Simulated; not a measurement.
## Zone-centre phonons of MnZn at 15 GPa: input and output

All numbers below come from an electronic-structure code, DFT PBEsol, scalar-relativistic, plane waves, PAW.

Launched with:
```bash
dft run input.yaml --threads 1 --pin off --max-ram 3072MiB --backend cpu --events-out ev --progress --plain --runs-dir out
```

Input (bare energies are in eV):
```yaml
crystal:
  lattice:
    - [2.8526534005, 0.0, 0.0]
    - [0.0, 2.8526534005, 0.0]
    - [0.0, 0.0, 2.8526534005]
  atoms:
    - { symbol: Mn, position: [0.0, 0.0, 0.0], spin: 2.81 }
    - { symbol: Zn, position: [0.5, 0.5, 0.5] }
basis:
  ecutwfc: 420
kpoints:
  mp_grid: { grid: [14, 14, 14] }
hamiltonian:
  xc: pbesol
scf:
  occupations: { method: gaussian, width: 0.2 }
output:
  eigenvalues: true
  populations: true
magnetization:
  spin_polarized: true
phonons:
  method: dfpt
  eigenvectors: true
```

The end of the output:
```
--- Phonons (Γ-DFPT): 2 representative perturbations + reference, on 288 of 2744 k-points (Σ response iterations 6) ---
  k mesh reduced under 8 symmetry operations, with k and −k counted as one. Each operation leaves every solved perturbation unchanged. A smaller set is not used because it would not reduce the number of displacements ...
  ASR residual: 1.108e-4 → 0.000e0 eV/Å²; symmetrization residual: 2.778e-6 eV/Å²
  ASR residual per site (eV/Å²): 1.11e-4 1.68e-5
  Γ frequencies (cm⁻¹): 0.00 0.00 0.00 294.30 294.30 294.30
  non-analytic LO–TO correction: not included (Born effective charges unavailable; polar crystals: no LO–TO splitting at Γ)
--- Löwdin populations: 2 sites ---
  site symbol q [e]    m [muB]
     0     Mn     15.1953     2.7408
     1     Zn     11.1251    -0.0026
  spilling = 0.025173 (of n_electrons = 27.000000)
```

Time: 73 s on 1 thread of Arm Neoverse V1, on a shared host, peak memory 0.96 GiB.

In a metal, frequencies and elastic constants depend on the k mesh and the smearing, soft modes and shear constants most. Other phases may be more stable at this pressure.